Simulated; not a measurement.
Given:

Relaxed CrCuO2 (delafossite type, space group R-3m):

```xyz
4
Lattice="1.4819 0.8556 5.6401 -1.4819 0.8556 5.6401 0.0000 -1.7111 5.6401" Properties=species:S:1:pos:R:3 pbc="T T T"
Cu     0.0000     0.0000     0.0000
Cr     0.0000     0.0000     8.4602
O      0.0000     0.0000     1.8295
O      0.0000     0.0000    15.0910
```

In each cell atom 3 (O, nearest neighbour Cu at 1.829 Å; its periodic images, 3.0 Å or more away, move with it) moves by s·(0.577, 0.577, 0.577) (along Cartesian [111]), the rest being held.

Computed with PBEsol (plane waves to 420 eV, PAW, scalar-relativistic). k mesh 10×10×10 (Γ-centred), Fermi-Dirac smearing 0.05 eV. E stands for the smeared free energy. CrCuO2 is run spin-polarised and with no Hubbard U. CrCuO2 was relaxed with its symmetry unable to fall. Relaxed CrCuO2 ends ferromagnetic. The magnetic order is the one the run started from; other orders were not tried. The zero of ΔE is the undisplaced structure.

The scan covers s from -0.370 to 0.370 Å in 11 points.

Task: Is this a single well or a double well?

Result: A single well with its minimum at or next to zero displacement.

Task: Is the energy the same for displacements of ±0.370 Å, and if not, which side lies higher?

Result: Not even: the positive side lies higher at ±0.370 Å. With its periodic images moving along, the atom's site symmetry in this cell is 3m.

Task: What force acts on the atom along the line at s = -0.370 Å?

Result: 4.10 eV/Å.

Task: What is the force constant k = d²E/ds² of this move at s = 0?

Result: 15.2 eV/Å².

(A displaced cell: forces are minus the slopes of the energy, force constants its curvatures, and phonons follow from these.)
